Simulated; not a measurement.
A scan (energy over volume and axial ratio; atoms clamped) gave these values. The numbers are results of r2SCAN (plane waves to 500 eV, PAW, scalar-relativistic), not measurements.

| Item | Value |
|---|---|
| Shear modulus C′ = (C11 − C12)/2 (fit, atoms clamped) | 21 GPa |

### Question
Of these crystals, all scanned alike, which one is it?
(A) Li₂O (anti-fluorite)
(B) HgTe (zinc blende)
(C) CsCdCl₃ (cubic perovskite)
(D) Al₂Cu (space group Fm-3m)

### Answer
C, CsCdCl₃ (cubic perovskite). The others have, for the shear modulus C′ = (C11 − C12)/2: Al2Cu 55 GPa, Li2O 99 GPa, HgTe 8 GPa

Al2Cu is run without spin polarisation. All were relaxed with their symmetry unable to fall. At this level the bands of HgTe touch or barely overlap. Spin-orbit coupling is left out. The relaxation of Al2Cu began in I4/mmm and ended in this group. This structure of Al2Cu comes from the Materials Project and wasn't matched to a measured cell, so whether it has been observed is unchecked; the measured ambient cells at hand have space group No. 140.

(Under strain, the slope of the energy per volume gives the stress and its curvature an elastic modulus.)
